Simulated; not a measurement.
## Property card for Al$_{3}$SiCN$_{3}$

Al3SiCN3:
```xyz
8
Lattice="3.1263 0.0000 0.0000 -1.5632 2.7075 0.0000 0.0000 0.0000 9.9864" Properties=species:S:1:pos:R:3 pbc="T T T"
Al     1.5632     0.9025     9.9806
N      1.5632     0.9025     1.9478
Al     0.0000     0.0000     2.4500
N      0.0000     0.0000     4.3989
Al     1.5632     0.9025     4.8978
N      1.5632     0.9025     6.8659
Si     0.0000     0.0000     7.6056
C      0.0000     0.0000     9.3338
```

Space group P3m1 (No. 156); conventional cell a = 3.126 Å, b = 3.126 Å, c = 9.986 Å, α = 90.00°, β = 90.00°, γ = 120.00°.

Method: the unnamed program at the PBEsol level (PAW). Structure relaxed to zero pressure with the same functional. Other levels are named where they apply.

Cell and energy:

```yaml
volume_per_atom: 10.57 Å³
density: 3.20 g/cm³
Formation energy from the elements (no fitted shifts): -0.91 eV/atom
```

Electronic structure:

```yaml
band_gap: 0.38 eV (smallest direct gap 0.38 eV)
valence_band_maximum: at A
conduction_band_minimum: at Γ
electron_effective_mass: 0.25, 0.25, 0.48 mₑ (principal values)
HSE06 gap on the PBEsol cell: 1.41 eV
```

Mechanics:

```yaml
Bulk modulus (Birch–Murnaghan fit): 192 GPa
Pressure derivative B′: 3.8
Elastic constants (relaxed ions, GPa): C11 = 364, C12 = 140, C13 = 99.2, C14 = 2.6, C33 = 336, C44 = 107
mechanical_stability: stable (all eigenvalues of C positive)
hill_bulk_and_shear_moduli: 193 and 113 GPa
Young's modulus: 284 GPa
Poisson's ratio: 0.25
debye_temperature_from_the_elastic_constants: 896 K
Piezoelectric stress constants (proper, relaxed ions, C/m²): e15 = e24 = -0.07, e16 = e21 = -0.76, e22 = 0.76, e31 = e32 = -0.57, e33 = 1.73
```

Dielectric response:

```yaml
Electronic dielectric constant ε∞ (DFPT): 5.45 (xx = yy), 5.66 (zz)
Static dielectric constant ε0 (ions relaxed, cell fixed): 10.8 (xx = yy), 11.7 (zz)
Born charges (a third of the trace): Al +2.40 to +2.75, N -2.73 to -2.71, Si +2.97, C -2.65 e
```

Phonons:

```yaml
Highest zone-centre frequency (without LO–TO term): 1039 cm⁻¹
zone_centre_stability: no imaginary mode at Γ
dynamical_stability_on_the_path: stable (no imaginary branch)
zero_point_energy: 95.4 meV/atom
Vibrational entropy at 300 K: 11.1 J/(K·mol of atoms)
```

The start of the workflow was typed in or built on a structure type; neither database checked (COD, Materials Project) lists it. Whether it is the stable phase at ambient conditions was not checked. The PBEsol relaxation kept the symmetry of its start. Signs of piezoelectric constants follow the polarity of the cell as given. The references are the lowest solids computed at this level, not always the standard phases (solids in place of the gases).

Potentials: the earlier of the program's two PAW sets. The files were generated under PBE; for other functionals the program regenerates the frozen cores, and for LDA and PBEsol the local potential too.
